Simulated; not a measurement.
Te₂Pt:
Space group P-3m1 (No. 164); a = b = 4.053 Å, c = 5.090 Å, α = β = 90.00°, γ = 120.00°

```json
[
 {"atom": "Te", "site": "2d", "symmetry": "3m.", "x": "0.3333", "y": "0.6667", "z": "0.2671"},
 {"atom": "Pt", "site": "1a", "symmetry": "-3m.", "x": "0.0000", "y": "0.0000", "z": "0.0000"}
]
```

Relaxed at zero pressure with DFT-PBE+D3(BJ) with PAW potentials.

### Question
The volume is lowered by 6 % and shape and atoms relax at that volume. What pressure results, and how do the axes share the change?

### Answer
5.3 GPa; a -1.1 %, b -1.1 %, c -3.8 %; the energy rises by 22 meV/atom.

### Question
Give the new structure.

### Answer

Space group P-3m1 (No. 164); a = 4.0066 Å, b = 4.0066 Å, c = 4.8962 Å, α = 90.00°, β = 90.00°, γ = 120.00°

| atom | site | symmetry | x | y | z |
|---|---|---|---|---|---|
| Te | 2d | 3m. | 0.3333 | 0.6667 | 0.2752 |
| Pt | 1a | -3m. | 0.0000 | 0.0000 | 0.0000 |

The phase is kept; no other phase was compared at this pressure.

The cell was relaxed with PBE+D3(BJ) under the symmetry of its start. No spin polarisation was allowed. Scalar-relativistic: spin–orbit coupling is off unless named, which matters more the heavier the elements.

Potentials: the earlier of the program's two PAW sets.
